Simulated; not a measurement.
Consider the following.

MnGe2:
```yaml
crystal:
  lattice:
    - [-2.99599, 2.99599, 2.49921]
    - [2.99599, -2.99599, 2.49921]
    - [2.99599, 2.99599, -2.49921]
  atoms:
    - { symbol: Mn, position: [0.75000, 0.75000, 0.00000] }
    - { symbol: Mn, position: [0.25000, 0.25000, 0.00000] }
    - { symbol: Ge, position: [0.65873, 0.15873, 0.81746] }
    - { symbol: Ge, position: [0.34127, 0.84127, 0.18254] }
    - { symbol: Ge, position: [0.15873, 0.34127, 0.50000] }
    - { symbol: Ge, position: [0.84127, 0.65873, 0.50000] }
```
The run is spin-polarised.

This is the r²SCAN-relaxed structure.

**Question.** All from DFT-r²SCAN with PAW potentials, unless another level is named. Estimate the magnetic order.

**Answer.** ferromagnetic.

**Question.** Give the Bader charges.

**Answer.** Mn +0.31, Ge -0.15 e.

Space group I4/mcm. The first step of the workflow began from a Materials Project structure, measured or hypothetical; the Crystallography Open Database copy checked does not list it. Its standing as an ambient phase is unchecked. The cell was relaxed with r²SCAN under the symmetry of its start; whether a distortion lowers the energy is not shown. Magnetic state: ferromagnetic, chosen from 3 collinear starts compared on coarse meshes (ties went to the first, and starts can fall back to one state), not a proven ground state. Other orbital occupations within this spin state were not tried. For itinerant 3d metals, meta-GGAs of the SCAN family and hybrids are commonly reported to give too large moments.

Potentials: the later of the program's two PAW sets.
